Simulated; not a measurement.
Data:

TiCo:
```xyz
2
Lattice="2.9856 0.0000 0.0000 0.0000 2.9856 0.0000 0.0000 0.0000 2.9856" Properties=species:S:1:pos:R:3 pbc="T T T"
Ti     0.0000     0.0000     0.0000
Co     1.4928     1.4928     1.4928
```
The run is spin-polarised.

This is the PBE-relaxed structure.

Q: All from PBE in a plane-wave PAW code, unless another level is named. Give the magnetic order.

A: ferromagnetic.

Space group Pm-3m (CsCl type). The cell was relaxed with PBE under the symmetry of its start. Magnetic state: ferromagnetic, chosen from 3 collinear starts compared on coarse meshes (ties went to the first, and starts can fall back to one state), not a proven ground state.

Potentials: the later of the program's two PAW sets.
